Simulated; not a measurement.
Input:

Input:
```yaml
crystal:
  lattice:
    - [0.0, 2.5437310457, 2.5437310457]
    - [2.5437310457, 0.0, 2.5437310457]
    - [2.5437310457, 2.5437310457, 0.0]
  atoms:
    - { symbol: Ga, position: [0.0, 0.0, 0.0] }
    - { symbol: P, position: [0.5, 0.5, 0.5] }
kpoints:
  mp_grid: { grid: [14, 14, 14] }
hamiltonian:
  xc: pbesol
  pseudopotentials: { paw: { folder: ./paw }, kind: paw }
scf:
  occupations: { method: fermi_dirac, width: 0.1 }
phonons:
  method: dfpt
  response_accuracy: low
  eigenvectors: true
  rigid_motions: translations
```

Output (shortened):

```
Pseudopotential: Ga, paw, valence charge 13
Pseudopotential: P, paw, valence charge 5
Functional definition: PBEsol
Crystal: 2 atoms, lattice volume = 32.919 Å³
Basis set: ecut = 420 eV, 645 PW (Γ), exchange–correlation on 50×50×50 points (8 copies of the dense FFT grid, shifted against one another)
Bands: 13, of which v1, the nominal top of the filled ones, is band 9 counted from 1 (8 counted from 0)
Symmetry: 48 space group operations
k-points: 244 of 2744 (irreducible under 8 space group operations, time reversal used)
SCF iter   1: F=—  HF=-4483.441588 eV  |F-HF|=—  |Δ(HF+E_count)|=         —  Δρ=3.47e-2  dr2=2.25e-1  ethr=3.10e-3  ⟨swp⟩=6.0  Hψ=20784  notcnv=0
preconditioner: auto → none
SCF iter   2: F=—  HF=-4483.400607 eV  |F-HF|=—  |Δ(HF+E_count)|=   4.10e-2  Δρ=2.11e-2  dr2=6.75e-2  ethr=1.25e-3  ⟨swp⟩=2.0  Hψ=6020  notcnv=0
SCF iter   3: F=—  HF=-4483.399410 eV  |F-HF|=—  |Δ(HF+E_count)|=   1.20e-3  Δρ=4.59e-3  dr2=6.06e-3  ethr=3.75e-4  ⟨swp⟩=2.0  Hψ=5751  notcnv=0
SCF iter   4: F=—  HF=-4483.393951 eV  |F-HF|=—  |Δ(HF+E_count)|=   5.46e-3  Δρ=9.36e-4  dr2=1.79e-4  ethr=3.37e-5  ⟨swp⟩=2.0  Hψ=6137  notcnv=0
SCF iter   5: F=—  HF=-4483.393935 eV  |F-HF|=—  |Δ(HF+E_count)|=   1.61e-5  Δρ=1.93e-4  dr2=4.94e-6  ethr=9.96e-7  ⟨swp⟩=2.2  Hψ=5093  notcnv=0
SCF iter   6: F=—  HF=-4483.393934 eV  |F-HF|=—  |Δ(HF+E_count)|=   8.41e-7  Δρ=1.84e-5  dr2=7.97e-8  ethr=2.75e-8  ⟨swp⟩=3.0  Hψ=5520  notcnv=0
SCF iter   7: F=—  HF=-4483.393934 eV  |F-HF|=—  |Δ(HF+E_count)|=   3.81e-7  Δρ=3.98e-6  dr2=4.34e-9  ethr=4.43e-10  ⟨swp⟩=2.0  Hψ=5391  notcnv=0
SCF iter   8: F=—  HF=-4483.393934 eV  |F-HF|=—  |Δ(HF+E_count)|=  2.15e-10  Δρ=3.02e-7  dr2=1.76e-11  ethr=2.41e-11  ⟨swp⟩=2.0  Hψ=4011  notcnv=0
SCF iter   9: F=-4483.393934 eV  HF=-4483.393934 eV  |F-HF|=0.00e0  |Δ(HF+E_count)|=  1.82e-12  Δρ=3.38e-8  dr2=5.28e-13  ethr=1.00e-12  ⟨swp⟩=6.9  Hψ=17902  notcnv=0
SCF 1 converged in 9 iterations: F = -4483.393934 eV  dr2 = 5.28e-13
DFPT response loops at Γ: preconditioner auto → Kerker (q_TF=auto, 2.467 Å⁻¹) (partly filled bands, converged f_vac=0.000) …
SCF converged after 9 iterations
Free energy (F): -4483.393934 eV
Harris-Foulkes:  -4483.393934 eV  (|F-HF|=0.00e0)
Internal energy: -4483.361290 eV  (E = F + TS)
E sigma→0 (E₀):  -4483.377612 eV
Entropy (-TS):   -0.032644 eV (-16.322 meV/atom)
Fermi energy:    9.807550 eV
--- Per-component energies (eV) ---
  E_band       = -13.124091
  E_kinetic    = 180.618635
  E_local      = -1428.454685  (includes V_loc(G=0)·N_el)
  E_nonlocal   = -60.175403
  E_hartree    = 912.634725
  E_xc         = -135.453209
  E_vxc        = -117.747533  (∫ρ·V_xc dr)
  E_paw        = -2494.177699  (= ΣΔE_a)
  E_vpaw       = -412.634288  (= ΣTr[D̂ρ^β])
  E_aug_tail   = -0.000249  (compensation charges beyond the density's cutoff)
  E_ewald      = -1459.262480
  E_core_change = 0.909075  (= ΣΔE_core)
  E_smearing   = -0.032644  (= −TS)
  E_closure    = 0.000000  (closes the sum)
  Σ components = -4483.393934   (vs F -4483.393934, Δ=0.00e0)
  [band-id]    e_kinetic+e_local+e_nonlocal+2·e_hartree+e_vxc+e_vpaw+e_augmentation_tail = -13.124073   (vs E_band -13.124091, Δ=1.78e-5)
--- Band table (eV; the first three rows and the last of 244) ---
  k-point 0: bands = ["-4.9149", "-4.9149", "-4.8893", "-4.8893", "-4.8893", "-3.7800", "9.7840", "9.7840", "9.7840", "11.6202", "16.7655", "16.7655", "16.7655"]
  k-point 1: bands = ["-4.9165", "-4.9165", "-4.8896", "-4.8872", "-4.8872", "-3.7001", "8.9659", "9.7746", "9.7746", "12.2406", "16.5278", "16.8204", "16.8204"]
  k-point 2: bands = ["-4.9218", "-4.9218", "-4.8912", "-4.8804", "-4.8804", "-3.4611", "7.5529", "9.7568", "9.7568", "12.9903", "16.1552", "16.1552", "16.2049"]
  k-point 243: bands = ["-5.0935", "-4.9176", "-4.8887", "-4.8626", "-4.8124", "0.6044", "3.9766", "4.5706", "5.2432", "12.0111", "14.9529", "16.3040", "18.1720"]
--- Phonons (Γ-DFPT): 2 representative perturbations + reference, on 244 of 2744 k-points (Σ response iterations 5) ---
  ASR residual: 1.508e-4 → 0.000e0 eV/Å²; symmetrization residual: 1.574e-5 eV/Å²
  ASR residual per site (eV/Å²): 1.98e-5 1.51e-4
  Γ frequencies (cm⁻¹): 0.00 0.00 0.00 161.46 161.46 161.46
  non-analytic LO–TO correction: not included (Born effective charges unavailable; polar crystals: no LO–TO splitting at Γ)
```

Cost: around 50 core-seconds (rough) on shared cores.

Space group Fm-3m (rock salt). The start of the workflow was typed in or built on a structure type; neither database checked (COD, Materials Project) lists it. It is not the phase usual at ambient conditions (space group No. 216). The cell was relaxed with PBEsol under the symmetry of its start; of distortions, only those at the zone centre were tested. As this level gives no gap, phonon frequencies hold no LO–TO term and depend on the k-mesh and smearing (Fermi–Dirac, 0.1 eV here). Spin–orbit coupling is left out wherever it is not named.

Potentials: the earlier of the program's two PAW sets. The files were generated under PBE; for other functionals the program regenerates the frozen cores, and for LDA and PBEsol the local potential too.

The program is a plane-wave DFT code.
